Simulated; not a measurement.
Ge$_{2}$Sb$_{2}$Te$_{5}$ (P-3m1) was relaxed and computed twice (plane waves, PAW), once with LDA and once with PBE+D3(BJ).

```
                                                                                         run 1                                                         run 2
--------------  ------------------------------------------------------------------------------  ------------------------------------------------------------
cell            a = 4.1981 Å, b = 4.1981 Å, c = 16.6470 Å, α = 90.00°, β = 90.00°, γ = 120.00°  a = b = 4.2321 Å, c = 16.8726 Å, α = β = 90.00°, γ = 120.00°
gap (eV)                                                                                  none                                                          0.13
ΔH_f (eV/atom)                                                                           -0.10                                                         -0.12
```

Problem. Which run used which functional?

Solution. Run 1 is LDA, run 2 is PBE+D3(BJ).

Weakly bound layers, chains or molecules computed without a dispersion correction, so cells and soft constants are ill determined: Ge2Sb2Te5, P-3m1 (Pearson symbol hP9) with LDA. All cells were relaxed under the symmetry of their starts (and spin orders); stability against distortions was not tested throughout. Spin–orbit coupling is left out wherever it is not named.

Potentials: the earlier of the program's two PAW sets. The files were generated under PBE; for other functionals the program regenerates the frozen cores, and for LDA and PBEsol the local potential too.

The program is a plane-wave DFT code.

Formation energies count from the lowest solids of the elements computed at the same level, not from gases.
